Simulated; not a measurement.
Input:

Input:
```yaml
crystal:
  lattice:
    - [2.1350001138, 1.2326428904, 13.9]
    - [-2.1350001138, 1.2326428904, 13.9]
    - [0.0, -2.4652857809, 13.9]
  atoms:
    - { symbol: Ge, position: [0.0, 0.0, 0.0] }
    - { symbol: Sb, position: [0.4273, 0.4273, 0.4273] }
    - { symbol: Sb, position: [0.5727, 0.5727, 0.5727] }
    - { symbol: Te, position: [0.1327, 0.1327, 0.1327] }
    - { symbol: Te, position: [0.8673, 0.8673, 0.8673] }
    - { symbol: Te, position: [0.2898, 0.2898, 0.2898] }
    - { symbol: Te, position: [0.7102, 0.7102, 0.7102] }
kpoints:
  mp_grid: { grid: [7, 7, 7] }
hamiltonian:
  xc: r2scan
  dispersion: d4
  pseudopotentials: { kind: paw }
scf:
  occupations: { method: gaussian, width: 0.05 }
relax:
  f_tol: 0.02
  max_steps: 150
  cell: {}
output: { eigenvalues: true }
```

Output (shortened):

```
basis.fft_grid_basis auto: the FFT boxes are laid along the combinations [[1, 0, -1], [0, 1, -1], [0, 0, 1]] of the cell's own vectors, 4.270, 4.270 and 14.117 …
Pseudopotential: Ge, paw, valence charge 14
Pseudopotential: Sb, paw, valence charge 15
Pseudopotential: Te, paw, valence charge 16
Functional definition: r2SCAN
Crystal: 7 atoms, lattice volume = 219.483 Å³
Basis set: ecut = 500 eV, 5583 PW (Γ), FFT grids on a1−a3, a2−a3, a3, exchange–correlation on 128×128×432 points (64 copies of the dense FFT grid, shifted against one another)
Bands: 65, of which v1, the nominal top of the filled ones, is band 54 counted from 1 (53 counted from 0)
Symmetry: 12 space group operations
Space group: R-3m (ITA 166), of the structure as read, at distance tolerance 6.0e-5 Å
k-points: 44 of 343
SCF 1 converged in 8 iterations: F = -45282.068703 eV  dr2 = 5.63e-8
relax step   1: F+E_penalty+E_count = -45282.06870255 eV  Δ(F+E_penalty+E_count) = +0.000e0 eV  max|allowed force component| = 8.190e-1 eV/Å  Δτ_max = 0.0000 Å  P = -0.161 GPa  Ω = 219.483 Å³  (8 SCF iters, dr2 threshold 1.00e-7 eV, accepted)
Crystal: 7 atoms, lattice volume = 217.523 Å³
Basis set: ecut = 500 eV, 5529 PW (Γ), FFT grids on a1−a3, a2−a3, a3, exchange–correlation on 128×128×432 points (64 copies of the dense FFT grid, shifted against one another)
SCF 2 converged in 10 iterations: F = -45282.179300 eV  dr2 = 5.41e-8
relax step   2: F+E_penalty+E_count = -45282.17930043 eV  Δ(F+E_penalty+E_count) = -1.106e-1 eV  max|allowed force component| = 4.226e-1 eV/Å  Δτ_max = 0.1946 Å  P = -0.651 GPa  Ω = 217.523 Å³  energy of the carried Pulay correction = +2.137e-4 eV  (10 SCF …
Crystal: 7 atoms, lattice volume = 217.794 Å³
Basis set: ecut = 500 eV, 5521 PW (Γ), FFT grids on a1−a3, a2−a3, a3, exchange–correlation on 128×128×432 points (64 copies of the dense FFT grid, shifted against one another)
SCF 3 converged in 7 iterations: F = -45282.211871 eV  dr2 = 1.31e-7
relax step   3: F+E_penalty+E_count = -45282.21187080 eV  Δ(F+E_penalty+E_count) = -3.257e-2 eV  max|allowed force component| = 2.832e-2 eV/Å  Δτ_max = 0.0716 Å  P = -0.126 GPa  Ω = 217.794 Å³  energy of the carried Pulay correction = +1.841e-4 eV  (7 SCF …
Crystal: 7 atoms, lattice volume = 218.133 Å³
Basis set: ecut = 500 eV, 5541 PW (Γ), FFT grids on a1−a3, a2−a3, a3, exchange–correlation on 128×128×432 points (64 copies of the dense FFT grid, shifted against one another)
SCF 4 converged in 7 iterations: F = -45282.219603 eV  dr2 = 6.00e-8
relax step   4: F+E_penalty+E_count = -45282.21960275 eV  Δ(F+E_penalty+E_count) = -7.732e-3 eV  max|allowed force component| = 1.327e-2 eV/Å  Δτ_max = 0.0200 Å  P = -0.059 GPa  Ω = 218.133 Å³  energy of the carried Pulay correction = +1.470e-4 eV  (7 SCF …
Crystal: 7 atoms, lattice volume = 218.412 Å³
Basis set: ecut = 500 eV, 5547 PW (Γ), FFT grids on a1−a3, a2−a3, a3, exchange–correlation on 128×128×432 points (64 copies of the dense FFT grid, shifted against one another)
SCF 5 converged in 7 iterations: F = -45282.220871 eV  dr2 = 3.85e-8
relax step   5: F+E_penalty+E_count = -45282.22087111 eV  Δ(F+E_penalty+E_count) = -1.268e-3 eV  max|allowed force component| = 3.940e-3 eV/Å  Δτ_max = 0.0203 Å  P = +0.016 GPa  Ω = 218.412 Å³  energy of the carried Pulay correction = +1.165e-4 eV  (7 SCF …
Crystal: 7 atoms, lattice volume = 218.412 Å³
SCF 6 converged in 6 iterations: F = -45282.220755 eV  dr2 = 8.69e-12
relax step   6: F+E_penalty+E_count = -45282.22075546 eV  Δ(F+E_penalty+E_count) = +1.157e-4 eV  max|allowed force component| = 3.869e-3 eV/Å  Δτ_max = 0.0000 Å  P = +0.015 GPa  Ω = 218.412 Å³  stress off target by 1.87e-2 GPa  SCF on the basis re-selected at …
SCF converged after 6 iterations
Free energy (F): -45282.220755 eV
Harris-Foulkes:  -45282.220755 eV  (|F-HF|=0.00e0)
Internal energy: -45282.220755 eV  (E = F + TS)
E sigma→0 (E₀):  -45282.220755 eV
Fermi energy:    9.251499 eV
--- Per-component energies (eV) ---
  E_band       = -1623.902456
  E_kinetic    = 1239.983385
  E_local      = -11361.040233  (includes V_loc(G=0)·N_el)
  E_nonlocal   = -102.689217
  E_hartree    = 6081.102090
  E_xc         = -783.139736
  E_vxc        = -718.402278  (∫ρ·V_xc dr)
  E_paw        = -29975.243073  (= ΣΔE_a)
  E_vpaw       = -2888.986733  (= ΣTr[D̂ρ^β])
  E_aug_tail   = -0.000133  (compensation charges beyond the density's cutoff)
  E_vtau       = 45.028538  (kinetic-family band-sum trace: ∫τ·v_τ [+ j·A + Jᵃ·Aᵃ] dr)
  E_ewald      = -10381.163267
  E_disp       = -1.096302  (pairwise vdW)
  E_core_change = 1.065730  (= ΣΔE_core)
  E_smearing   =  0.000000  (= −TS)
  E_closure    = 0.000000  (closes the sum)
  Σ components = -45282.220755   (vs F -45282.220755, Δ=0.00e0)
--- Forces (eV/Å), atoms counted from 1 ---
  atom   1  Ge     0.00000000     0.00000000     0.00000000
  atom   2  Sb     0.00000000     0.00000000     0.00386854
  atom   3  Sb     0.00000000     0.00000000    -0.00386854
  atom   4  Te     0.00000000     0.00000000    -0.00003434
  atom   5  Te     0.00000000     0.00000000     0.00003434
  atom   6  Te     0.00000000     0.00000000     0.00320379
  atom   7  Te     0.00000000     0.00000000    -0.00320379
  max |Σ_I F_I| component: 4.34e-19 eV/Å
--- Stress (GPa, compression-positive) ---
        0.013190       0.000000       0.000000
        0.000000       0.013190       0.000000
        0.000000       0.000000       0.018725
  P = ⅓ Tr σ = 0.0150 GPa (0.150 kbar)
--- Band table (eV; the first three rows and the last of 44) ---
  k-point 0: bands = ["-28.8965", "-28.8965", "-28.8959", "-28.8959", "-28.8824", "-28.8824", "-28.8811", "-28.8811", "-28.8750", "-28.8749", "-28.7217", "-28.7213", "-28.7190", "-28.7190", "-28.7181", "-28.7181", "-28.6990", "-28.6990", "-28.6988", …
  k-point 1: bands = ["-28.8964", "-28.8961", "-28.8958", "-28.8955", "-28.8825", "-28.8825", "-28.8813", "-28.8811", "-28.8748", "-28.8747", "-28.7215", "-28.7212", "-28.7191", "-28.7191", "-28.7183", "-28.7181", "-28.6990", "-28.6988", "-28.6986", …
  k-point 2: bands = ["-28.8963", "-28.8958", "-28.8953", "-28.8946", "-28.8827", "-28.8826", "-28.8816", "-28.8809", "-28.8743", "-28.8742", "-28.7211", "-28.7209", "-28.7193", "-28.7193", "-28.7185", "-28.7181", "-28.6989", "-28.6988", "-28.6978", …
  k-point 43: bands = ["-28.8964", "-28.8961", "-28.8958", "-28.8955", "-28.8825", "-28.8825", "-28.8813", "-28.8811", "-28.8748", "-28.8747", "-28.7215", "-28.7212", "-28.7191", "-28.7191", "-28.7183", "-28.7181", "-28.6990", "-28.6988", "-28.6986", …
--- Relaxed structure (5 steps of the walk, 5 accepted, 1 SCFs on fresh bases) ---
  F+E_penalty+E_count = -45282.22075546 eV   max|allowed force component| = 3.869e-3 eV/Å   (the final SCF, on the basis selected at the relaxed cell)
  cell:  # Å, volume = 218.4119 Å³
    - [2.1299573624319126, 1.2297314565458264, 13.897732009523828]
    - [-2.1299573624319126, 1.2297314565458264, 13.897732009523828]
    - [0.0, -2.459462913141645, 13.897732009519405]
  atoms:
    - { symbol: Ge, position: [-1.545145953271815e-19, -1.5451459532718188e-19, -1.5451459532093946e-19] }
    - { symbol: Sb, position: [0.4218007179368559, 0.4218007179368559, 0.4218007179368559] }
    - { symbol: Sb, position: [0.5781992820631442, 0.5781992820631442, 0.5781992820631441] }
    - { symbol: Te, position: [0.12920570406135753, 0.12920570406135753, 0.12920570406135753] }
    - { symbol: Te, position: [0.8707942959386423, 0.8707942959386423, 0.8707942959386422] }
    - { symbol: Te, position: [0.2930363220538896, 0.2930363220538896, 0.29303632205388963] }
    - { symbol: Te, position: [0.7069636779461106, 0.7069636779461106, 0.7069636779461105] }
```

Cost: about 5 core-minutes (a rough figure) on shared cores.

The r²SCAN+D4 relaxation kept the symmetry of its start. Scalar-relativistic: spin–orbit coupling is off unless named, which matters more the heavier the elements.

Potentials: the later of the program's two PAW sets.

The program is a plane-wave DFT code.
